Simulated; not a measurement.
An input for a plane-wave PAW code:

```yaml
crystal:
  lattice:
    - [0.0, 3.1437144769, 3.1437144769]
    - [3.1437144769, 0.0, 3.1437144769]
    - [3.1437144769, 3.1437144769, 0.0]
  atoms:
    - { symbol: Ac, position: [0.5, 0.5, 0.5] }
    - { symbol: S, position: [0.0, 0.0, 0.0] }
basis:
  ecutwfc: 600
  ecutrho_ratio: 5
kpoints:
  mp_grid: { grid: [10, 10, 10] }
hamiltonian:
  xc: pbe
scf:
  occupations: { method: gaussian, width: 0.05 }
output:
  forces: true
  stress: true
  eigenvalues: true
```

The start was a prototype's sites filled with these elements, not a measured cell.

What the program printed, in part:

```
Pseudopotentials: kind: paw
Pseudopotential: Ac, paw, valence charge 21, recommended cutoff 590 eV (normal), Ac.paw
Pseudopotential: S, paw, valence charge 6, recommended cutoff 420 eV (normal), S.paw
Crystal: 2 atoms, lattice volume = 62.138 Å³
Basis set: ecut = 600 eV, 2085 PW (Γ), exchange–correlation on 80×80×80 points (8 copies of the dense FFT grid, shifted against one another)
Bands: 18, of which v1, the nominal top of the filled ones, is band 14 counted from 1 (13 counted from 0)
Symmetry: 48 space group operations
Space group: Fm-3m (ITA 225), of the structure as read, at distance tolerance 4.0e-5 Å
k-points: 47 of 1000
Initial density: superposition of atomic densities (chi_scale 0.1, normalization cell, long waves kept (reshape's long-wave potential 0.00 eV rms))
Initial wavefunctions: pseudopotential atomic-orbital guess
Functional: x = pbe(κ = 0.804, μ = 0.21951), c = pbe(β = 0.06672)
```

SCF trace (energy estimate counted from the last row):
```
iteration  ΔE (eV)  density residual (eV)
        1   -0.188                6.16e-1
        2   -0.025                1.10e-1
        3  9.4e-04                1.11e-2
        4  2.0e-04                7.24e-4
        5  1.2e-05                8.73e-6
        6    0.000                1.16e-7
        7    0.000               4.65e-10
```

```
SCF 1 converged in 7 iterations: F = -16940.579735 eV  dr2 = 4.65e-10
SCF converged after 7 iterations
Free energy (F): -16940.579735 eV
E sigma→0 (E₀):  -16940.579266 eV
Entropy (-TS):   -0.000937 eV (-0.469 meV/atom)
Fermi energy:    12.127324 eV
--- Per-component energies (eV) ---
  E_band       = -648.082645
  E_kinetic    = 501.776256
  E_local      = -3574.921356  (includes V_loc(G=0)·N_el)
  E_nonlocal   = 658.379888
  E_hartree    = 1259.300392
  E_xc         = -715.038976
  E_vxc        = -310.019973  (∫ρ·V_xc dr)
  E_paw        = -12251.272363  (= ΣΔE_a)
  E_vpaw       = -441.898254  (= ΣTr[D̂ρ^β])
  E_aug_tail   = 0.000632  (compensation charges beyond the density's cutoff)
  E_ewald      = -2818.803272
  E_smearing   = -0.000937  (= −TS)
--- Forces (eV/Å), atoms counted from 1 ---
  atom   1  Ac     0.00000000     0.00000000     0.00000000
  atom   2  S      0.00000000     0.00000000     0.00000000
--- Stress (GPa, compression-positive) ---
       -5.526491       0.000000       0.000000
        0.000000      -5.526491       0.000000
        0.000000       0.000000      -5.526491
  P = ⅓ Tr σ = -5.5265 GPa (-55.265 kbar)
--- Band table (eV; the first three rows and the last of 47) ---
  k-point 0: bands = ["-63.2719", "-63.2719", "-63.2656", "-63.2656", "-63.2656", "-24.0340", "-3.5756", "-3.5756", "-3.5756", "-1.7803", "8.5872", "8.5872", "8.5872", "11.6796", "12.3853", "12.3853", "12.3853", "13.4454"]
  k-point 1: bands = ["-63.2719", "-63.2719", "-63.2655", "-63.2655", "-63.2655", "-24.0316", "-3.7283", "-3.5803", "-3.5803", "-1.6076", "8.2455", "8.4479", "8.4479", "12.1103", "12.3710", "12.5265", "12.5265", "13.7306"]
  k-point 2: bands = ["-63.2719", "-63.2719", "-63.2655", "-63.2655", "-63.2655", "-24.0255", "-4.0433", "-3.5926", "-3.5926", "-1.2388", "7.5798", "8.1326", "8.1326", "12.2951", "12.9314", "12.9314", "13.2598", "14.4663"]
  k-point 46: bands = ["-63.2719", "-63.2718", "-63.2655", "-63.2655", "-63.2655", "-24.0014", "-4.0179", "-3.9950", "-3.9150", "-1.1861", "7.4716", "8.2725", "8.3095", "11.9377", "13.3179", "14.9124", "15.2770", "15.9898"]
```

In short (PBE): pressure -5.5 GPa, gap on the mesh zero (metallic).

It took about 14 core-seconds on a shared host.

Spin–orbit coupling, which matters for such heavy elements, is left out. The cell is a metal with an odd number of electrons, and spin polarisation wasn't tried.
